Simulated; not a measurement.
Problem. Each is relaxed and computed with plane-wave PAW r²SCAN. Which is the only metal?
A. SiC, P6_422 (Si on 3c, C on 3d)
B. Si3N4, Fd-3m (Si on 16c, Si on 8b, N on 32e)
C. SiO2, P6_422 (Si on 3c, O on 6j)
D. YbSi2, P6/mmm (Yb on 1a, Si on 2d)

Solution. D, YbSi2, P6/mmm (Yb on 1a, Si on 2d). YbSi2: metal; SiO2: gap 6.29 eV (indirect); SiC: gap 1.18 eV (indirect); Si3N4: gap 4.03 eV. The 4f shell is in the valence, and the state reached may lie above the lowest one. Typed or built starts, not in the databases checked: SiC, P6_422 (Si on 3c, C on 3d). Not the usual ambient phase: Si3N4, Fd-3m (the high-pressure spinel form); SiO2, P6_422 (Si on 3c, O on 6j); SiC, P6_422 (Si on 3c, C on 3d). Standing as an ambient phase not checked: YbSi2, P6/mmm (Yb on 1a, Si on 2d). Began spin-polarised and lost the moments: YbSi2, P6/mmm (Yb on 1a, Si on 2d). All cells were relaxed under the symmetry of their starts (and spin orders); stability against distortions was not tested throughout. No Hubbard U is applied. Scalar-relativistic: spin–orbit coupling is off unless named, which matters more the heavier the elements.

Potentials: the later of the program's two PAW sets.
